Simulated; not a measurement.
**PaF2 in the CdCl2-type structure**

Level of theory: DFT, PBEsol, scalar-relativistic, collinear spin; plane waves to 420 eV with PAW datasets, 12×12×12 k-mesh, Gaussian smearing of 0.05 eV. The datasets are the program's generated set soft_2.

```xyz
3
Lattice="1.5718 0.9075 7.2826 -1.5718 0.9075 7.2826 0.0000 -1.8150 7.2826" Properties=species:S:1:pos:R:3 pbc="T T T"
Pa    0.0000    0.0000    0.0000
F     0.0000    0.0000    5.6795
F     0.0000    0.0000   16.1683
```

This is a trial structure made by placing the elements on a prototype's sites, so it needn't be the stable form.

Magnetic state: ferromagnetic, site spin moments Pa 0.17 μB.

Path: Γ–T–H2 | H0–L–Γ–S0 | S2–F–Γ, with Γ = (0.000, 0.000, 0.000), T = (0.500, 0.500, 0.500), H2 = (0.823, 0.177, 0.500), H0 = (0.500, -0.177, 0.177), L = (0.500, 0.000, 0.000), S0 = (0.339, -0.339, 0.000), S2 = (0.661, 0.000, 0.339), F = (0.500, 0.000, 0.500) in reciprocal vectors of the calculation's cell.

Question: Is it a metal or an insulator, and if it has a gap, where are the band edges on this path?

Answer: A metal: bands cross the Fermi level.

Bands as a text map, energy in eV from the Fermi level (dashes), each leg drawn with the same width, + spin up, o spin down, # both:
```
  1.75 |oooooooo+   o#+++++##########+ooo   o#+++++#########++o
  1.50 |++++++++#####       o#####o++#++#####       o####o +##+
  1.25 |         oo#+#oooo###########+   #o#+#oooo###########  
  1.00 |############o#####+       +#########oo####+       +####
  0.75 |##########++++   +#o       o#######++++  +#o       ####
  0.50 |          #ooo    o########+      +ooo    o########+   
  0.25 |           +++##o##########        +++#oo#######+#o    
  0.00 |-----------o--###+++-------#-------o--###+++------+o---
 -0.25 |          #+##+++#          o     #+##+++#         +   
 -0.50 |         #   +    o         +        #    o         #  
 -0.75 |########o   #     +          #####  o     +          ##
 -1.00 |oooooooo+#o#       #        o#oo##oo+      #        ##o
 -1.25 |++++++++  +                o+ ++  ++        o      #  +
 -1.50 |                    #     o+                +o    #    
 -1.75 |                     #ooo#+                  +ooo#     
 -2.00 |                      +++                     +++      
 -2.25 |                                                       
 -2.50 |                                                       
 -2.75 |                                                       
 -3.00 |                                                       
 -3.25 |                                                       
 -3.50 |                                                       
 -3.75 |                                                       
 -4.00 |                                                       
 -4.25 |                                                       
 -4.50 |                                                       
 -4.75 |                                                       
 -5.00 |                                                       
        Γ      T      HH       L       Γ       SS      F      Γ
```

Spin–orbit coupling, which matters for such heavy elements, is left out. The run wasn't fully tested for a lower electronic state. Site moments are of spin, integrated over atomic spheres. The structure is built of weakly bound layers, and this functional has no dispersion term, so their spacing and all that hangs on it (volume, the soft elastic constants, low modes, dielectric constants) are poorly given.

Run time: the run behind this (3 atoms in its input, 2 SCF iterations) took 28 s (wall time) on 4 threads (processor not recorded). The program was a development build.
